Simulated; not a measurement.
CdIn$_{2}$S$_{4}$ (spinel, Fd-3m) at seven volumes, plane-wave PAW PBEsol, atoms relaxed at each in a fixed cubic cell. One row is withheld.

```
V (Å³/atom)  P (GPa)  gap on the k-mesh (eV)
-----------  -------  ----------------------
20.752          8.53                    1.76
21.437          5.18                    1.56
22.121             ?                       ?
22.805         -0.01                    1.20
23.489         -2.00                    1.03
24.173         -3.68                    0.87
24.857         -5.09                    0.73
```

Problem. Fit the shown pressures and predict the withheld one.

Solution. Third-order Birch–Murnaghan: P = (3/2)B₀(x^(7/2) − x^(5/2))[1 + (3/4)(B′ − 4)(x − 1)] with x = (V₀/V)^(2/3). Least squares on the six rows gives V₀ = 22.803 Å³/atom, B₀ = 72.37 GPa, B′ = 4.74. At V = 22.121, x = 1.0204 and P = 2.36 GPa. The run itself gave 2.37 GPa.

Problem. Do the same for the gap.

Solution. A parabola in y = ln(V/V₀) gives E_g = 1.20 + (-5.7)y + (3)y² eV; at y = -0.0304 the fit, before its coefficients are rounded, gives 1.37 eV. The run gave 1.37 eV.

Symmetry was held in the PBEsol relaxation. Scalar-relativistic: spin–orbit coupling is off unless named, which matters more the heavier the elements.

Potentials: the later of the program's two PAW sets.
